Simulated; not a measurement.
Relaxed-ion elastic tensor of MoS (CsCl type, space group No. 221) in GPa (Voigt order), r²SCAN (plane waves, PAW); density 7.88 g/cm³, 13.48 Å³ per atom.

```json
[
 {"": "1", "1": "477", "2": "97.7", "3": "97.7", "4": "0.0", "5": "0.0", "6": "0.0"},
 {"": "2", "1": "97.7", "2": "477", "3": "97.7", "4": "0.0", "5": "0.0", "6": "0.0"},
 {"": "3", "1": "97.7", "2": "97.7", "3": "477", "4": "0.0", "5": "0.0", "6": "0.0"},
 {"": "4", "1": "0.0", "2": "0.0", "3": "0.0", "4": "114", "5": "0.0", "6": "0.0"},
 {"": "5", "1": "0.0", "2": "0.0", "3": "0.0", "4": "0.0", "5": "114", "6": "0.0"},
 {"": "6", "1": "0.0", "2": "0.0", "3": "0.0", "4": "0.0", "5": "0.0", "6": "114"}
]
```

Question: Is the crystal mechanically stable?

Answer: Yes: the smallest eigenvalue of C is 114 GPa.

Question: Work out the Voigt, Reuss and Hill averages.

Answer: K_V = 224, K_R = 224, K_H = 224; G_V = 144, G_R = 136, G_H = 140 GPa.

Question: Give Young's modulus, Poisson's ratio, Pugh's ratio and the universal anisotropy index.

Answer: E = 9KG/(3K + G) = 347 GPa; ν = 0.24; K/G = 1.60 (brittle by the Pugh limit of 1.75); A_U = 5G_V/G_R + K_V/K_R − 6 = 0.32.

Question: Estimate the sound speeds and the Debye temperature.

Answer: v_l = √((K + 4G/3)/ρ) = 7220 m/s, v_t = √(G/ρ) = 4210 m/s, mean 4670 m/s; Θ = (h/k)(3n/4πV)^(1/3) v_m = 584 K.

Question: Give the Zener ratio and Young's modulus along [100], [110] and [111].

Answer: A = 2C44/(C11 − C12) = 0.60; 1/E = S11 − 2(S11 − S12 − S44/2)Γ with Γ = 0, 1/4, 1/3 gives 444, 319, 292 GPa.

Question: Solve the Christoffel equation for the three sound speeds along [100], [110], [111].

Answer: Eigenvalues of C_ijkl n_j n_l equal ρv². In km/s, slowest first: [100] 3.80, 3.80, 7.78; [110] 3.80, 4.91, 7.14; [111] 4.57, 4.57, 6.91.

Space group Pm-3m (CsCl type). A made-up cell: these elements were put on the sites of a structure type; neither database checked (COD, Materials Project) lists it. Whether it is the stable phase at ambient conditions was not checked. The r²SCAN relaxation kept the symmetry of its start; whether a distortion lowers the energy is not shown. The run is not spin-polarised. As this level gives no gap, shear constants depend on the k-mesh and smearing (Fermi–Dirac, 0.1 eV here).

Potentials: the earlier of the program's two PAW sets. The files were generated under PBE; for other functionals the program regenerates the frozen cores, and for LDA and PBEsol the local potential too.
